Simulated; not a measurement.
Property card for FeBiO3

FeBiO₃:
```
CELL_PARAMETERS angstrom
      4.77237     2.99769     0.00000
     -4.77237     2.99769     0.00000
     -3.53448     0.00000     4.60900
ATOMIC_POSITIONS crystal
  Bi 0.61809 0.11810 0.25408
  Fe 0.80019 0.80019 0.00000
  O  0.02274 0.95587 0.29673
  O  0.95587 0.02274 0.70327
  O  0.47949 0.97949 0.80868
  Bi 0.11810 0.61809 0.74592
  Fe 0.30019 0.30019 0.50000
  O  0.45587 0.52275 0.72985
  O  0.52275 0.45587 0.27015
  O  0.97949 0.47949 0.19132
```
The run is spin-polarised; directions of the spins, atom by atom: 0 ↑ 0 0 0 0 ↓ 0 0 0.

Space group Ima2 (No. 46); conventional cell a = 7.5740 Å, b = 5.8082 Å, c = 5.9954 Å, α = 90.00°, β = 90.00°, γ = 90.00°.

Method: plane-wave PAW PBE. The cell and atoms are relaxed at this level. Other levels are named where they apply.

### Cell and energy

```yaml
volume_per_atom: 13.19 Å³
density: 7.88 g/cm³
Formation energy from the elements (no fitted shifts): -1.19 eV/atom
```

### Electronic structure

```yaml
band_gap: 1.05 eV (indirect)
valence_band_maximum: off the standard path, at k = (0.167, -0.167, -0.417) in fractions of the reciprocal vectors
conduction_band_minimum: at V2 (k = 0.000, 0.500, 0.000 in fractions of the reciprocal vectors) (2 equivalent valleys)
smallest_direct_gap_on_the_standard_path: 1.13 eV
hole_effective_mass: 1.3, 1.8, 2.1 mₑ (principal values)
```

### Magnetism

```yaml
magnetic_order: antiferromagnetic
net_moment: 0.00 μB per atom
```

The start of the workflow was typed in or built on a structure type; neither database checked (COD, Materials Project) lists it. It is not the phase usual at ambient conditions (space group No. 161). The cell was relaxed with PBE under the symmetry of its start, as lowered by the spin order; its stability against distortions is not shown here. The final state is antiferromagnetic, chosen from 3 collinear starts compared on coarse meshes (ties went to the first, and starts can fall back to one state), not a proven ground state. No Hubbard U is applied. Point labels and valley counts follow the cell and symmetry of the run, lower than the named group. The references are the lowest solids computed at this level, not always the standard phases (solids in place of the gases). Scalar-relativistic: spin–orbit coupling is off unless named, which matters more the heavier the elements.

Potentials: the earlier of the program's two PAW sets.
